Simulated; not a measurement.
Turning moments in MnNiO₂

System: MnNiO₂, a test cell of our own (not relaxed); the cell holds 4 atoms.

```
CELL_PARAMETERS angstrom
4.43730 2.21870 2.21870
2.21870 4.43730 2.21870
2.21870 2.21870 4.43730
ATOMIC_POSITIONS crystal
Mn 0.00000 0.00000 0.00000
Ni 0.50000 0.50000 0.50000
O 0.25000 0.25000 0.25000
O 0.75000 0.75000 0.75000
```

Atoms are numbered from 1 in the order listed.

All numbers below come from DFT, PBE, PAW (an earlier, harder data set), plane waves, scalar-relativistic in a development build ahead of 0.2.0.

| Item | Value |
| --- | --- |
| Plane-wave cutoff | 930 eV |
| k-point mesh | 3×3×3 (Γ-centred) |
| Occupations | Fermi–Dirac smearing, 0.1 eV |
| Valence electrons | 45 |

Site vectors of these older runs were integrated over wider regions than atomic spheres, and need not add up to the total.

A semilocal functional without U tends to delocalise d and f electrons, and can give a metal where the real compound is an insulator.

The mesh is coarse, so energy differences (and at times their sign) aren't converged.

Spins are non-collinear; moments are vectors (x, y, z) in μB. Without spin–orbit coupling a common rotation of all moments costs nothing, so only their relative directions matter.

The default search runs further SCF cycles only where the state itself hints at a lower one. With a search on, the program may also reshape the start on open shells.

Only this run was made, so its end need not be the lowest state of the cell.

**Question.** Start Mn1 (-0.70, -2.27, -0.30), Ni2 (1.96, -1.32, -0.41); default search for lower states. What happens?

**Answer.** It converges in 39 iterations: sizes Mn1 4.00, Ni2 1.32, O3 0.13, O4 0.13 μB (collinear, opposed), net moment 3.00 μB; the program warns that the starting moments weren't kept.

The PBE single point behind this (4 atoms in its input) needed 67 s (wall time) on 2 threads (processor not recorded).
